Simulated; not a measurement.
At a fixed gate capacitance, leakage is set by how thick the film may be and how fast states decay in it.

MgO serves as the reference. Target: an equivalent oxide thickness (EOT) of 0.6 nm, defined with 3.9 for SiO2. Assumed for all rows: a barrier of 0.4 times the gap and a tunnelling mass of 0.3 mₑ.

Where the numbers come from: gap: HSE06, on its own or a semilocal cell; ε₀, ε∞: LDA, linear response, mean over directions (which differ by under 30 %). Cells of the HSE06 gaps: its own cell for LaAlO3, MgO; the r²SCAN cell for polar orthorhombic HfO2; the PBEsol cell for SiO2 (Ama2, oS24).

Runs started from generated or typed cells of the structure named: polar orthorhombic HfO2 (for some of its values); MgO. No claim is made that these are known or stable phases: SiO2 (Ama2, oS24). Over 15 meV/atom above the lowest phase of their formula at hand: polar orthorhombic HfO2 (21 meV/atom, r²SCAN). Spin–orbit coupling is left out unless named; in separate runs it moves the gap by polar orthorhombic HfO2 −0.05 eV (r²SCAN); no shift is given for LaAlO3.

Model: thickness t = EOT × ε₀/3.9; decay constant k = 5.123 nm⁻¹ × √(m φ/eV); attenuation 2kt/ln 10 = 0.8686 k t decades.

| crystal | E_g (eV) | ε₀ (static) | ε∞ | thickness (nm) | decay constant (1/nm) | attenuation (decades) |
|---|---|---|---|---|---|---|
| LaAlO3 (R-3c) | 5.46 | 25.7 | 4.76 | (withheld) | (withheld) | (withheld) |
| polar orthorhombic HfO2 (Pca2₁) | 6.08 | 21.2 | 5.15 | (withheld) | (withheld) | (withheld) |
| SiO2 (Ama2, oS24) | 7.48 | 3.92 | 2.23 | 0.6031 | 4.854 | 2.54 |
| MgO (rock salt), reference | 6.56 | 9.76 | 3.18 | 1.502 | 4.545 | 5.93 |

Question: Fill in the missing entries.

Answer: 
- LaAlO3: t = 0.6 × 25.7/3.9 = 3.954 nm; k = 5.123 × √(0.3 × 0.4 × 5.46) = 4.147 1/nm; attenuation: 0.8686 × 4.147 × 3.954 = 14.2 decades.
- polar orthorhombic HfO2: t = 0.6 × 21.2/3.9 = 3.262 nm; k = 5.123 × √(0.3 × 0.4 × 6.08) = 4.376 1/nm; attenuation: 0.8686 × 4.376 × 3.262 = 12.4 decades.

By attenuation (highest first): LaAlO3 (14.2 ± 1.9) ≈ polar orthorhombic HfO2 (12.4 ± 1.6), MgO (5.93 ± 0.77), SiO2 (Ama2, oS24) (2.54 ± 0.33). The ± follows from allowances picked for this note (gap 10 %, ε₀ 12 %), carried to first order and added in quadrature; ≈ joins neighbours closer than their two ± added in quadrature. 2 of the 3 others clearly beat the reference on this figure.

Real barriers are band offsets to the channel, which are not computed here, and gate films are mostly amorphous or polycrystalline. Soft polar modes that raise ε₀ also scatter channel carriers. HSE06 gaps come from coarse meshes and special points. Where several phases of a formula are at hand, those over 0.1 eV/atom above the lowest were not drawn (by r²SCAN where it compared them, else by the largest value; a layered or molecular lowest phase counts only with a dispersion term); other phases could lie lower still. Crystals of Pb, Bi, Tl or Hg, those whose gap spin–orbit coupling moves by over 0.3 eV, and those of Te, I or Sb with no such test at hand were not drawn. The rows are a sample and no shortlist: familiar crystals first, some related and some not, whatever their agreement with measurement; tables with many equal figures were not kept. Limits of the draw: gap over 3.5 eV, ε₀ under 150; for ε, a gap over 0.5 eV at its level, values under 300, no layered crystals; no unfamiliar magnets, and cubic perovskites only if shown or known to be stable. As a rule kept out of such tables: 4f compounds, open-shell compounds run without a Hubbard term, cells found unstable in the tests at hand, cells close to a higher symmetry, and runs set to a pressure or over 12 % in volume from the crystal's fullest run.
